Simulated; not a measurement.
From formation energies to a reaction energy: RbYb4Al

Level of theory: DFT PBE, scalar-relativistic, plane waves, PAW. All cells share a 420 eV cutoff and Γ-centred k meshes spaced at most about 0.3 Å⁻¹ (about 0.25 or finer for metals, 2π included). No spin polarisation.

The zero of energy is the elements' standard structures at the same level; no fitted shifts are applied.

Temperature and zero-point effects are left out. The 4f shell of Yb is treated without a Hubbard U.

A trial structure of RbYb4Al (reached from: HfTiB4 type (P6/mmm); relaxed: space group P6/mmm (No. 191), a = 5.889 Å, c = 7.178 Å) has a formation energy of 0.348 eV/atom. At its composition the lowest mixture among the elements and 2 reference phases computed alike (others may be missing) consists of these:

```tsv
phase	source	ΔE_f (eV/atom)
Rb (solid)	element	-0.002
Yb (solid)	element	0.000
YbAl2 (Fd-3m)	Materials Project	-0.418
```

The lowest database cell of Rb (-0.002) lies slightly below the reference, hence the non-zero entry.

Task: Write the balanced decomposition and find its energy per atom, per formula unit and per mole of formula units.

Result: Balancing Rb, Yb and Al gives 2 RbYb4Al → 2 Rb + 7 Yb + YbAl2. The left side holds 12 atoms, and the products take 2/12 (Rb), 7/12 (Yb) and 3/12 (YbAl2) of them. The mixture therefore lies at 2/12 × (-0.002) + 7/12 × (0.000) + 3/12 × (-0.418) = -0.105 eV/atom. The reaction energy is -0.105 − (0.348) = -0.453 eV/atom. Times 6 atoms that is -2.718 eV per RbYb4Al, and times 96.485 it is -262 kJ per mole of RbYb4Al. Decomposition is downhill, so the trial structure is unstable against this mixture.
